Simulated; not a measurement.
**Calculated coordination and ²⁰⁹Bi quadrupole coupling for BiTe under strain**

Cell: a structure deposited in the COD, relaxed with PBE at fixed cell and then changed (z stretched by 1 %, ions relaxed).

```
Bi Te
1.0
     4.42200    0.00000    0.00000
    -2.21100    3.82956    0.00000
     0.00000    0.00000   24.29050
Bi Te
6 6
Direct
  0.00000 0.00000 0.12527
  0.00000 0.00000 0.87473
  0.33333 0.66667 0.29128
  0.66667 0.33333 0.70872
  0.66667 0.33333 0.46520
  0.33333 0.66667 0.53480
  0.33333 0.66667 0.05458
  0.66667 0.33333 0.94542
  0.66667 0.33333 0.20878
  0.33333 0.66667 0.79122
  0.00000 0.00000 0.36277
  0.00000 0.00000 0.63723
```

Atom numbers follow the list; atoms alike are taken as one site, whose name carries the number of the first.

Level of theory: DFT, PBE, plane waves and PAW, scalar-relativistic, 420 eV cutoff, Γ-centred 11×11×2 k-points, Fermi–Dirac smearing 0.05 eV.

Q(²⁰⁹Bi) = -516.0 mb.

(1) Rank these Bi sites by |C_Q|, smallest first.
A. Bi3: 6 Te at 3.09–3.25 Å
B. Bi1: 6 Te at 3.08–3.26 Å
C. Bi5: 3 Bi at 3.06 Å, 3 Te at 3.56 Å

## Answers

(1) B (11.3 MHz, η = 0.00), A (35.1 MHz, η = 0.00), C (76.9 MHz, η = 0.00).

An axis of threefold or higher order runs through Bi1, Bi3 and Bi5, so V_zz lies along it and η is zero.

Spin–orbit coupling is left out, which by the program's warning shifts gradients at and beside heavy atoms such as Bi by some per cent, and by up to a factor of two. Newer work puts Q(²⁰⁹Bi) near −420 mb, which would lower these couplings by about a fifth. With a gap of 0.14 eV under a smearing of 0.05 eV the band edges are partly filled, so small gradients can hang on the smearing and the k-mesh.

The run behind this (12 atoms in its input) took 72 s of wall time on 4 threads of Intel Xeon Platinum 8259CL (Skylake/Cascade Lake), with a peak memory of 2.1 GiB. The command was `dft run input.yaml --threads 4 --pin off --max-ram 8192MiB --backend cpu --events-out ev --progress --plain --runs-dir out`. The host was shared, so the time is rough. The program was a development build.
